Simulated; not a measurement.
A run. Input:

Input:
```yaml
crystal:
  lattice:
    - [-2.3259587263, 2.3259587263, 2.3259587263]
    - [2.3259587263, -2.3259587263, 2.3259587263]
    - [2.3259587263, 2.3259587263, -2.3259587263]
  atoms:
    - { symbol: B, position: [0.0, 0.25, 0.5] }
    - { symbol: B, position: [0.25, 0.5, 0.0] }
    - { symbol: B, position: [0.5, 0.0, 0.25] }
    - { symbol: B, position: [0.25, 0.25, 0.25] }
kpoints:
  mp_grid: { grid: [8, 8, 8] }
basis: { xc_grid: 2 }
hamiltonian:
  xc: pbe
  pseudopotentials: { paw: { folder: ./paw }, kind: paw }
scf:
  occupations: { method: gaussian, width: 0.01 }
relax:
  f_tol: 0.01
  max_steps: 60
  cell: { stress_tol: 0.015 }
output: { eigenvalues: true }
```

Output (shortened):

```
Pseudopotential: B, paw, valence charge 3
Functional definition: PBE
Crystal: 4 atoms, lattice volume = 50.335 Å³
Basis set: ecut = 420 eV, 959 PW (Γ), exchange–correlation on 54×54×54 points (8 copies of the dense FFT grid, shifted against one another)
Bands: 10, of which v1, the nominal top of the filled ones, is band 6 counted from 1 (5 counted from 0)
Symmetry: 24 space group operations
Space group: I4132 (ITA 214), of the structure as read, at distance tolerance 3.7e-5 Å
k-points: 29 of 512 (time reversal used)
SCF iter   1: F=—  HF=-623.432925 eV  |F-HF|=—  |Δ(HF+E_count)|=         —  Δρ=1.11e-1  dr2=6.58e0  ethr=3.10e-3  ⟨swp⟩=5.7  Hψ=1941  notcnv=0
preconditioner: auto → none
SCF iter   2: F=—  HF=-621.112196 eV  |F-HF|=—  |Δ(HF+E_count)|=    2.32e0  Δρ=3.33e-2  dr2=4.86e-1  ethr=3.10e-3  ⟨swp⟩=2.9  Hψ=875  notcnv=0
SCF iter   3: F=—  HF=-620.992313 eV  |F-HF|=—  |Δ(HF+E_count)|=   1.20e-1  Δρ=5.18e-3  dr2=7.14e-3  ethr=3.10e-3  ⟨swp⟩=2.8  Hψ=578  notcnv=0
SCF iter   4: F=—  HF=-620.994893 eV  |F-HF|=—  |Δ(HF+E_count)|=   2.58e-3  Δρ=2.79e-4  dr2=4.88e-5  ethr=5.95e-5  ⟨swp⟩=3.0  Hψ=570  notcnv=0
SCF iter   5: F=—  HF=-620.994889 eV  |F-HF|=—  |Δ(HF+E_count)|=   4.15e-6  Δρ=2.92e-5  dr2=2.30e-7  ethr=4.07e-7  ⟨swp⟩=2.6  Hψ=465  notcnv=0
SCF iter   6: F=-620.994890 eV  HF=-620.994890 eV  |F-HF|=7.05e-10  |Δ(HF+E_count)|=   5.51e-7  Δρ=2.22e-6  dr2=2.05e-9  ethr=8.33e-10  ⟨swp⟩=6.9  Hψ=1592  notcnv=0
SCF 1 converged in 6 iterations: F = -620.994890 eV  dr2 = 2.05e-9
relax step   1: F+E_penalty+E_count = -620.99488961 eV  Δ(F+E_penalty+E_count) = +0.000e0 eV  max|allowed force component| = 1.203e-16 eV/Å  Δτ_max = 0.0000 Å  P = +0.038 GPa  Ω = 50.335 Å³  (6 SCF iters, dr2 threshold 1.00e-7 eV, accepted)
Crystal: 4 atoms, lattice volume = 50.345 Å³
iter 1 solved again at ethr=5.17e-9 eV; its pass at ethr=3.10e-3 eV (dr2=6.20e-7 eV) is discarded
SCF iter   1: F=—  HF=-620.994883 eV  |F-HF|=—  |Δ(HF+E_count)|=         —  Δρ=2.87e-5  dr2=6.06e-7  ethr=5.17e-9  ⟨swp⟩=1.0  Hψ=2218  notcnv=0
preconditioner: auto → none
SCF iter   2: F=—  HF=-620.994883 eV  |F-HF|=—  |Δ(HF+E_count)|=   1.97e-7  Δρ=7.14e-6  dr2=3.90e-8  ethr=5.05e-9  ⟨swp⟩=2.0  Hψ=462  notcnv=0
SCF iter   3: F=-620.994883 eV  HF=-620.994883 eV  |F-HF|=3.04e-10  |Δ(HF+E_count)|=   8.98e-9  Δρ=1.25e-6  dr2=4.93e-10  ethr=3.06e-11  ⟨swp⟩=4.9  Hψ=984  notcnv=0
SCF 2 converged in 3 iterations: F = -620.994883 eV  dr2 = 4.93e-10
relax step   2: F+E_penalty+E_count = -620.99488329 eV  Δ(F+E_penalty+E_count) = +6.319e-6 eV  max|allowed force component| = 1.446e-16 eV/Å  Δτ_max = 0.0000 Å  P = +0.016 GPa  Ω = 50.345 Å³  energy of the carried Pulay correction = -8.072e-6 eV  (3 SCF …
Crystal: 4 atoms, lattice volume = 50.352 Å³
iter 1 solved again at ethr=2.89e-9 eV; its pass at ethr=3.10e-3 eV (dr2=3.46e-7 eV) is discarded
SCF iter   1: F=—  HF=-620.994878 eV  |F-HF|=—  |Δ(HF+E_count)|=         —  Δρ=2.06e-5  dr2=3.39e-7  ethr=2.89e-9  ⟨swp⟩=1.0  Hψ=2218  notcnv=0
preconditioner: auto → none
SCF iter   2: F=—  HF=-620.994878 eV  |F-HF|=—  |Δ(HF+E_count)|=   1.05e-7  Δρ=5.12e-6  dr2=2.26e-8  ethr=2.82e-9  ⟨swp⟩=2.0  Hψ=462  notcnv=0
SCF iter   3: F=-620.994878 eV  HF=-620.994878 eV  |F-HF|=3.47e-10  |Δ(HF+E_count)|=   3.58e-9  Δρ=1.10e-6  dr2=3.91e-10  ethr=5.35e-12  ⟨swp⟩=3.0  Hψ=1190  notcnv=0
SCF 3 converged in 3 iterations: F = -620.994878 eV  dr2 = 3.91e-10
relax step   3: F+E_penalty+E_count = -620.99487787 eV  Δ(F+E_penalty+E_count) = +5.419e-6 eV  max|allowed force component| = 1.284e-16 eV/Å  Δτ_max = 0.0000 Å  P = +0.000 GPa  Ω = 50.352 Å³  energy of the carried Pulay correction = -1.386e-5 eV  (3 SCF …
Crystal: 4 atoms, lattice volume = 50.352 Å³
iter 1 solved again at ethr=3.57e-8 eV; its pass at ethr=3.10e-3 eV (dr2=4.28e-6 eV) is discarded
SCF iter   1: F=—  HF=-620.994877 eV  |F-HF|=—  |Δ(HF+E_count)|=         —  Δρ=1.15e-6  dr2=3.84e-10  ethr=3.57e-8  ⟨swp⟩=4.0  Hψ=3051  notcnv=0
preconditioner: auto → none
SCF iter   2: F=—  HF=-620.994878 eV  |F-HF|=—  |Δ(HF+E_count)|=   4.60e-7  Δρ=5.53e-7  dr2=1.26e-10  ethr=3.20e-12  ⟨swp⟩=2.9  Hψ=545  notcnv=0
SCF iter   3: F=—  HF=-620.994878 eV  |F-HF|=—  |Δ(HF+E_count)|=  1.30e-10  Δρ=1.84e-7  dr2=1.52e-11  ethr=1.05e-12  ⟨swp⟩=2.1  Hψ=462  notcnv=0
SCF iter   4: F=-620.994878 eV  HF=-620.994878 eV  |F-HF|=0.00e0  |Δ(HF+E_count)|=  3.87e-12  Δρ=5.76e-8  dr2=1.42e-12  ethr=1.00e-12  ⟨swp⟩=5.1  Hψ=1072  notcnv=0
SCF 4 converged in 4 iterations: F = -620.994878 eV  dr2 = 1.42e-12
relax step   4: F+E_penalty+E_count = -620.99487787 eV  Δ(F+E_penalty+E_count) = -5.161e-11 eV  max|allowed force component| = 1.376e-16 eV/Å  Δτ_max = 0.0000 Å  P = +0.000 GPa  Ω = 50.352 Å³  stress off target by 4.50e-4 GPa  SCF on the basis re-selected at …
basis re-selected at this cell: Δ(F+E_penalty+E_count) = -5.161e-11 eV, ΔP = +0.000 GPa vs the last step
the relaxation is at rest under the 24 symmetry operations that the run kept from its start: a minimum is not shown …
SCF converged after 4 iterations
Stability not checked: this state was not tested for a lower state beside it, because too few of the mixer's solves of this state at the end of the SCF gave a …
Free energy (F): -620.994878 eV
Harris-Foulkes:  -620.994878 eV  (|F-HF|=0.00e0)
Internal energy: -620.994878 eV  (E = F + TS)
E sigma→0 (E₀):  -620.994878 eV
Fermi energy:    3.178731 eV
--- Per-component energies (eV) ---
  E_band       = -22.016775
  E_kinetic    = 185.372588
  E_local      = -219.543907  (includes V_loc(G=0)·N_el)
  E_nonlocal   = 37.290409
  E_hartree    = 66.367072
  E_xc         = -126.148391
  E_vxc        = -147.210260  (∫ρ·V_xc dr)
  E_paw        = -312.907817  (= ΣΔE_a)
  E_vpaw       = -10.659751  (= ΣTr[D̂ρ^β])
  E_aug_tail   = 0.000018  (compensation charges beyond the density's cutoff)
  E_ewald      = -251.424849
  E_smearing   =  0.000000  (= −TS)
  E_closure    = 0.000000  (closes the sum)
  Σ components = -620.994878   (vs F -620.994878, Δ=0.00e0)
  [band-id]    e_kinetic+e_local+e_nonlocal+2·e_hartree+e_vxc+e_vpaw+e_augmentation_tail = -22.016760   (vs E_band -22.016775, Δ=1.49e-5)
--- Forces (eV/Å), atoms counted from 1 ---
  atom   1  B      0.00000000     0.00000000     0.00000000
  atom   2  B      0.00000000     0.00000000     0.00000000
  atom   3  B      0.00000000     0.00000000     0.00000000
  atom   4  B      0.00000000     0.00000000     0.00000000
  max |Σ_I F_I| component: 1.94e-16 eV/Å
--- Stress (GPa, compression-positive) ---
        0.000450       0.000000       0.000000
        0.000000       0.000450       0.000000
        0.000000       0.000000       0.000450
  P = ⅓ Tr σ = 0.0004 GPa (0.004 kbar)
--- Band table (eV; the first three rows and the last of 29) ---
  k-point 0: bands = ["-8.0936", "-0.5661", "-0.5661", "-0.5661", "0.8376", "0.8376", "3.9841", "3.9841", "3.9841", "10.6412"]
  k-point 1: bands = ["-7.9514", "-1.7405", "-0.8067", "0.0875", "0.7561", "1.0635", "4.0390", "4.2373", "4.4065", "11.0502"]
  k-point 2: bands = ["-7.5374", "-3.0463", "-1.2568", "0.2354", "0.5411", "1.2809", "4.4291", "4.8816", "5.4357", "10.3794"]
  k-point 28: bands = ["-4.5954", "-4.5954", "-4.5954", "0.0165", "0.0165", "0.0165", "7.1059", "7.4709", "7.4709", "7.4709"]
--- Relaxed structure (3 steps of the walk, 3 accepted, 1 SCFs on fresh bases) ---
  F+E_penalty+E_count = -620.99487787 eV   max|allowed force component| = 1.376e-16 eV/Å   (the final SCF, on the basis selected at the relaxed cell)
  cell:  # Å, volume = 50.3522 Å³
    - [-2.326231651691938, 2.326231651691938, 2.326231651691938]
    - [2.326231651691938, -2.326231651691938, 2.326231651691938]
    - [2.326231651691938, 2.326231651691938, -2.326231651691938]
  atoms:
    - { symbol: B, position: [0.0, 0.25, 0.5] }
    - { symbol: B, position: [0.25, 0.5, 0.0] }
    - { symbol: B, position: [0.5, 0.0, 0.25] }
    - { symbol: B, position: [0.24999999999999997, 0.24999999999999997, 0.24999999999999997] }
```

Cost: around 5 core-seconds (rough) on shared cores.

Space group I4_132. The start of the workflow was typed in or built on a structure type; neither database checked (COD, Materials Project) lists it. It is not the phase usual at ambient conditions (space group No. 166). Symmetry was held in the PBE relaxation; whether a distortion lowers the energy is not shown.

Potentials: the earlier of the program's two PAW sets.

The program is a plane-wave DFT code.
